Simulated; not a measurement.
An input for a plane-wave PAW code:

```yaml
crystal:
  lattice:
    - [4.1876409825, 0.0, 0.0]
    - [0.0, 4.1876409825, 0.0]
    - [0.0, 0.0, 4.1876409825]
  atoms:
    - { symbol: Ac, position: [0.0, 0.0, 0.0] }
    - { symbol: Mn, position: [0.0, 0.5, 0.5], spin: 3.61 }
    - { symbol: Mn, position: [0.5, 0.5, 0.0], spin: 3.61 }
    - { symbol: Mn, position: [0.5, 0.0, 0.5], spin: 3.61 }
basis:
  ecutwfc: 600
  ecutrho_ratio: 5
kpoints:
  mp_grid: { grid: [8, 8, 8] }
hamiltonian:
  xc: pbesol
scf:
  occupations: { method: gaussian, width: 0.05 }
output:
  forces: true
  stress: true
  eigenvalues: true
  populations: true
magnetization:
  spin_polarized: true
```

Launched as:
```sh
dft run input.yaml --threads 4 --pin off --max-ram 4096MiB --backend cpu --events-out ev --progress --plain --runs-dir out
```

This is a trial structure made by placing the elements on a prototype's sites, so it needn't be the stable form.

Q: What will the run give?

A: Pressure -1.9 GPa, gap on the mesh zero (metallic), site spin moments Mn 3.18 μB (PBEsol, scalar-relativistic).

Output, machine lines left out:

```
Pseudopotentials: kind: paw
Pseudopotential: Ac, paw, valence charge 21, recommended cutoff 590 eV (normal), Ac.paw
Pseudopotential: Mn, paw, valence charge 15, recommended cutoff 420 eV (normal), Mn.paw
Crystal: 4 atoms, lattice volume = 73.436 Å³
Basis set: ecut = 600 eV, 2469 PW (Γ), exchange–correlation on 80×80×80 points (8 copies of the dense FFT grid, shifted against one another)
Bands: 47, of which v1, the nominal top of the filled ones, is band 33 counted from 1 (32 counted from 0)
Symmetry: 48 space group operations
Space group: Pm-3m (ITA 221), of the structure as read, at distance tolerance 4.2e-5 Å
Magnetic group: BNS 221.92 (UNI 1594), of the structure as read, at distance tolerance 4.2e-5 Å
k-points: 35 of 512
Initial density: superposition of atomic densities (chi_scale 0.1, normalization cell)
Starting moments: Σ|m| = 10.83 μB on 3 of 4 sites
Initial wavefunctions: pseudopotential atomic-orbital guess
Functional: x = pbesol(κ = 0.804, μ = 0.12346), c = pbesol(β = 0.046)
iter 1 solved again at ethr=2.58e-3 eV; its pass at ethr=3.10e-3 eV (dr2=1.71e0 eV) is discarded
```

SCF trace (energy estimate counted from the last row):
| iteration | ΔE (eV) | density residual (eV) | M (μB) |
| --- | --- | --- | --- |
| 1 | 0.729 | 1.72e0 | 9.765 |
| 2 | 1.365 | 1.69e-1 | 9.766 |
| 3 | 0.875 | 1.45e-1 | 9.758 |
| 4 | 0.186 | 1.93e-1 | 9.653 |
| 5 | -0.007 | 2.30e-2 | 9.474 |
| 6 | -2.3e-04 | 8.80e-4 | 9.447 |
| 7 | -1.1e-04 | 4.04e-4 | 9.433 |
| 8 | -9.0e-06 | 5.23e-5 | 9.431 |
| 9 | 0.000 | 1.71e-7 | 9.432 |
| 10 | 0.000 | 8.23e-8 | 9.432 |
| 11 | 0.000 | 4.36e-10 | 9.432 |

```
SCF 1 converged in 11 iterations: F = -27461.740270 eV  dr2 = 4.36e-10
SCF converged after 11 iterations
Magnetization: 9.4319 μB (37.7159 up, 28.2841 down)
Absolute magnetization: 9.9422 μB (∫|ρ↑−ρ↓|, with the PAW one-centre terms)
Per-site moments (μB) at R_I (Å): [(-0.04765, 1.22146), (3.18033, 1.22146), (3.18033, 1.22146), (3.18033, 1.22146)]
Free energy (F): -27461.740270 eV
E sigma→0 (E₀):  -27461.737971 eV
Entropy (-TS):   -0.004599 eV (-1.150 meV/atom)
Fermi energy:    16.323700 eV
--- Forces (eV/Å), atoms counted from 1 ---
  atom   1  Ac     0.00000000     0.00000000     0.00000000
  atom   2  Mn     0.00000000     0.00000000     0.00000000
  atom   3  Mn     0.00000000     0.00000000     0.00000000
  atom   4  Mn     0.00000000     0.00000000     0.00000000
--- Stress (GPa, compression-positive) ---
       -1.879108       0.000000       0.000000
        0.000000      -1.879108       0.000000
        0.000000       0.000000      -1.879108
  P = ⅓ Tr σ = -1.8791 GPa (-18.791 kbar)
--- Löwdin populations: 4 sites ---
  site symbol       q [e]    m [muB]
     0     Ac     22.5687    -0.4935
     1     Mn     14.3712     3.3209
     2     Mn     14.3712     3.3209
     3     Mn     14.3712     3.3209
```

No spin–orbit coupling, a notable omission for heavy elements. Site moments are of spin, integrated over atomic spheres. Only parallel moments were tried, so the real magnetic order may be another.

Time and hardware: of two timed runs behind this (inputs of 4 atoms), the shorter took 23 s of wall time and the longer 49 s, on 4 threads (processor not recorded). Of these: PBEsol single point, 23 s. The program was a development build.
